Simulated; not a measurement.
BaHfO3:
```xyz
5
Lattice="4.1581 0.0000 0.0000 0.0000 4.1581 0.0000 0.0000 0.0000 4.1581" Properties=species:S:1:pos:R:3 pbc="T T T"
Ba     0.0000     0.0000     0.0000
Hf     2.0790     2.0790     2.0790
O      0.0000     2.0790     2.0790
O      2.0790     2.0790     0.0000
O      2.0790     0.0000     2.0790
```

Relaxed with PBEsol.

**Question.** Decompose the optical modes at the zone centre into irreducible representations, and say which are infrared and Raman allowed.

**Answer.** Point group m-3m: Γ_opt = 3T1u + T2u. Infrared: T1u. Raman: none.

**Question.** Assign frequencies (DFPT, the unnamed program at the PBEsol level (PAW); without the LO–TO term).

**Answer.** T1u 99, T1u 183, T2u 195, T1u 523 cm⁻¹.

Space group Pm-3m (cubic perovskite). The cell was relaxed with PBEsol under the symmetry of its start. No spin polarisation was allowed. Scalar-relativistic: spin–orbit coupling is off unless named, which matters more the heavier the elements.

Potentials: the earlier of the program's two PAW sets. The files were generated under PBE; for other functionals the program regenerates the frozen cores, and for LDA and PBEsol the local potential too.
